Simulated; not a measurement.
Starting cell, RuP2 (space group Pnnm):

```yaml
crystal:
  lattice:
    - [10.15369, 0.00000, 0.00000]
    - [5.07684, 5.83876, 0.00000]
    - [0.00000, 0.00000, 2.85013]
  atoms:
    - { symbol: P, position: [0.73270, 0.87187, 0.50000] }
    - { symbol: P, position: [0.23270, 0.87187, 0.50000] }
    - { symbol: P, position: [0.26730, 0.12813, 0.50000] }
    - { symbol: P, position: [0.76730, 0.12813, 0.50000] }
    - { symbol: P, position: [0.10457, 0.62813, 0.00000] }
    - { symbol: P, position: [0.60457, 0.62813, 0.00000] }
    - { symbol: P, position: [0.89543, 0.37187, 0.00000] }
    - { symbol: P, position: [0.39543, 0.37187, 0.00000] }
    - { symbol: Ru, position: [0.00000, 0.50000, 0.50000] }
    - { symbol: Ru, position: [0.50000, 0.50000, 0.50000] }
    - { symbol: Ru, position: [0.00000, 0.00000, 0.00000] }
    - { symbol: Ru, position: [0.50000, 0.00000, 0.00000] }
```

A phonon eigenvector at S = (0.5, 0.5, 0.0) is frozen into this cell: atom i moves by Q times the vector below, so Q is the largest atomic displacement, in Å. The cell is held. It is one choice among 2 degenerate patterns. (q is in reciprocal vectors of the primitive cell; the cell shown is doubled to hold the pattern.)

```csv
atom,x,y,z
P1,0.626,-0.780,0.000
P2,-0.626,0.780,0.000
P3,0.626,-0.780,0.000
P4,-0.626,0.780,0.000
P5,-0.047,-0.313,0.000
P6,0.047,0.313,0.000
P7,-0.047,-0.313,0.000
P8,0.047,0.313,0.000
Ru9,-0.100,0.210,0.000
Ru10,0.100,-0.210,0.000
Ru11,0.237,-0.131,0.000
Ru12,-0.237,0.131,0.000
```

All values below come from LDA (plane waves to 420 eV, PAW, scalar-relativistic). k mesh 6×6×12 (Γ-centred), Fermi-Dirac smearing 0.05 eV. E stands for the smeared free energy. RuP2 is run without spin polarisation. RuP2 was relaxed with its symmetry unable to fall. The zero of ΔE is the undisplaced structure.

Task: What ΔE (meV/cell) does the calculation give at Q (Å) = -0.100, -0.083, -0.067, -0.033, 0.100?

Result: 
| Q (Å) | ΔE (meV/cell) |
|---|---|
| -0.100 | 491 |
| -0.083 | 340 |
| -0.067 | 217 |
| -0.033 | 54 |
| 0.100 | 491 |

(A displaced cell: forces are minus the slopes of the energy, force constants its curvatures, and phonons follow from these.)
